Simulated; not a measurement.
CoCl$_{2}$ in space group R-3m (No. 166; Co on 3a, Cl on 6c) at seven volumes, DFT-r²SCAN+D4 with PAW potentials, shape and atoms relaxed at each. One row is withheld.

| V (Å³/atom) | P (GPa) | gap on the k-mesh (eV) |
|---|---|---|
| 18.983 | 3.14 | 1.46 |
| 19.609 | 1.78 | 1.49 |
| 20.235 | 0.73 | 1.52 |
| 20.861 | 0.00 | 1.54 |
| 21.486 | -0.48 | 1.56 |
| 22.112 | -0.81 | 1.57 |
| 22.738 | ? | ? |

**Question.** Fit the shown pressures and predict the withheld one.

**Answer.** P = (3/2)B₀(x^(7/2) − x^(5/2))[1 + (3/4)(B′ − 4)(x − 1)] with x = (V₀/V)^(2/3). Least squares on the six rows gives V₀ = 20.873 Å³/atom, B₀ = 20.0 GPa, B′ = 11.54. At V = 22.738, x = 0.9445 and P = -0.99 GPa. The run itself gave -0.93 GPa.

**Question.** Do the same for the gap.

**Answer.** A parabola in y = ln(V/V₀) gives E_g = 1.54 + (0.6)y + (-2)y² eV; at y = 0.0856 that is 1.58 eV. The run gave 1.58 eV.

The first step of the workflow began from a Materials Project structure, measured or hypothetical; the Crystallography Open Database files this formula in space group No. 166, but the cells were not matched. Its standing as an ambient phase is unchecked. The r²SCAN+D4 relaxation kept the symmetry of its start; whether a distortion lowers the energy is not shown. The final state is ferromagnetic, the only order run, not a proven ground state. The cell computed holds one magnetic atom, so no antiferromagnetic order was within reach. Other orbital occupations within this spin state were not tried. No Hubbard U is applied.

Potentials: the later of the program's two PAW sets.
